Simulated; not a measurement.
AlN in space group P4_2/mnm (No. 136; Al on 4g, N on 4f) at seven volumes, r²SCAN in a plane-wave PAW code, shape and atoms relaxed at each. One row is withheld.

```json
[
 {"V (Å³/atom)": "9.849", "P (GPa)": "21.89", "gap on the k-mesh (eV)": "5.11"},
 {"V (Å³/atom)": "10.174", "P (GPa)": "13.58", "gap on the k-mesh (eV)": "4.90"},
 {"V (Å³/atom)": "10.499", "P (GPa)": "6.32", "gap on the k-mesh (eV)": "4.70"},
 {"V (Å³/atom)": "10.824", "P (GPa)": "-0.01", "gap on the k-mesh (eV)": "4.49"},
 {"V (Å³/atom)": "11.148", "P (GPa)": "-5.52", "gap on the k-mesh (eV)": "4.28"},
 {"V (Å³/atom)": "11.473", "P (GPa)": "-10.31", "gap on the k-mesh (eV)": "4.08"},
 {"V (Å³/atom)": "11.798", "P (GPa)": "?", "gap on the k-mesh (eV)": "?"}
]
```

**Question.** Fit the shown pressures and predict the withheld one.

**Answer.** Third-order Birch–Murnaghan: P = (3/2)B₀(x^(7/2) − x^(5/2))[1 + (3/4)(B′ − 4)(x − 1)] with x = (V₀/V)^(2/3). Least squares on the six rows gives V₀ = 10.824 Å³/atom, B₀ = 196.5 GPa, B′ = 3.54. At V = 11.798, x = 0.9442 and P = -14.53 GPa. The run itself gave -14.46 GPa.

**Question.** Do the same for the gap.

**Answer.** A parabola in y = ln(V/V₀) gives E_g = 4.49 + (-6.9)y + (-3)y² eV; at y = 0.0862 that is 3.87 eV. The run gave 3.89 eV.

The start of the workflow was typed in or built on a structure type; neither database checked (COD, Materials Project) lists it. It is not the phase usual at ambient conditions (wurtzite, space group No. 186). The r²SCAN relaxation kept the symmetry of its start; its stability against distortions is not shown here.

Potentials: the earlier of the program's two PAW sets. The files were generated under PBE; for other functionals the program regenerates the frozen cores, and for LDA and PBEsol the local potential too.
